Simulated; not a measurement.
AlAs (wurtzite, space group No. 186), PBE in a plane-wave PAW code, all energies at zero smearing, with the estimated change up to a 700 eV cutoff added, with one set of potentials and settings (totals compare only within such a set). Cell of 4 atoms (2 Al, 2 As): -10789.210 eV.

```csv
element,reference phase,E (eV/atom)
Al,"Fm-3m, 1 atoms in the cell",-537.5049
As,"R-3m, 2 atoms in the cell",-4856.1377
```

Formation energy per atom, worked out: (-10789.210 − 2×(-537.5049) − 2×(-4856.1377))/4 = -0.481 eV/atom (-46 kJ per mol of atoms), at 0 K, without zero-point energy or fitted corrections.

Space group P6_3mc (wurtzite). The workflow started from a Materials Project entry (that database holds measured and hypothetical structures alike); the Crystallography Open Database copy checked does not list it. It is not the phase usual at ambient conditions (space group No. 216). The PBE relaxation kept the symmetry of its start; its stability against distortions is not shown here. The references are the lowest solids computed at this level, not always the standard phases.

Potentials: the later of the program's two PAW sets.
